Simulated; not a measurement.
PbI2 in space group R-3m (No. 166; Pb on 3a, Pb on 3b, I on 6c, I on 6c) at seven volumes, plane-wave PAW r²SCAN+D4, shape and atoms relaxed at each. One row is withheld.

| V (Å³/atom) | P (GPa) | gap on the k-mesh (eV) |
|---|---|---|
| 39.594 | ? | ? |
| 40.899 | 0.95 | 2.56 |
| 42.204 | 0.41 | 2.62 |
| 43.510 | 0.00 | 2.68 |
| 44.815 | -0.31 | 2.74 |
| 46.120 | -0.49 | 2.81 |
| 47.425 | -0.59 | 2.83 |

### Question
Fit the shown pressures and predict the withheld one.

### Answer
P = (3/2)B₀(x^(7/2) − x^(5/2))[1 + (3/4)(B′ − 4)(x − 1)] with x = (V₀/V)^(2/3). Least squares on the six rows gives V₀ = 43.476 Å³/atom, B₀ = 11.5 GPa, B′ = 10.74. At V = 39.594, x = 1.0643 and P = 1.72 GPa. The run itself gave 1.64 GPa.

### Question
Do the same for the gap.

### Answer
A parabola in y = ln(V/V₀) gives E_g = 2.68 + (2.0)y + (-2)y² eV; at y = -0.0935 that is 2.48 eV. The run gave 2.50 eV.

The workflow started from a Materials Project entry (that database holds measured and hypothetical structures alike); the Crystallography Open Database files this formula in space group No. 166, but the cells were not matched. It is not the phase usual at ambient conditions (space group No. 164). The r²SCAN+D4 relaxation kept the symmetry of its start; its stability against distortions is not shown here. Scalar-relativistic: spin–orbit coupling is off unless named, which matters more the heavier the elements.

Potentials: the later of the program's two PAW sets.
